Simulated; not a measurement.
BC2:
```yaml
crystal:
  lattice:
    - [3.72365, 0.00000, 0.00000]
    - [0.00000, 3.72365, 0.00000]
    - [0.00000, 0.00000, 29.00000]
  atoms:
    - { symbol: B, position: [0.00000, 0.00000, 0.50000] }
    - { symbol: B, position: [0.50000, 0.50000, 0.50000] }
    - { symbol: C, position: [0.12360, 0.62360, 0.52720] }
    - { symbol: C, position: [0.87640, 0.37640, 0.52720] }
    - { symbol: C, position: [0.62360, 0.87640, 0.47280] }
    - { symbol: C, position: [0.37640, 0.12360, 0.47280] }
```
Free-standing layer in the xy plane with vacuum along z and no interaction between images.

Relaxed with r²SCAN+D4. Special points in fractions of this cell's reciprocal vectors: M (0.500, 0.500, 0.000); Γ (0.000, 0.000, 0.000); X (0.000, 0.500, 0.000).

**Question.** List the band energies nearest the Fermi level at these points for the unnamed program at the r²SCAN+D4 level (PAW).

**Answer.** In eV from the Fermi level; about four levels below and three above (degenerate sets whole), none deeper than 8.9 eV; … stands for higher levels left out; points with the same levels are listed once.

```json
[
 {"k": "M", "below": "-5.24 -5.24 -0.56 -0.56", "above": "1.54 1.54 4.10 4.10"},
 {"k": "Γ", "below": "-3.19 -3.19 -1.85 -0.88 -0.60", "above": "3.38 3.38 …"},
 {"k": "X", "below": "-3.14 -3.14 -2.55 -2.55", "above": "0.00 0.00 3.72 3.72"}
]
```

Space group P-42_1m (buckled pentagonal (penta-graphene)-type). The layer was typed in or built on a layer type; whether it exists free-standing was not checked. The r²SCAN+D4 relaxation kept the symmetry of its start; its stability against distortions is not shown here.

Potentials: the later of the program's two PAW sets.
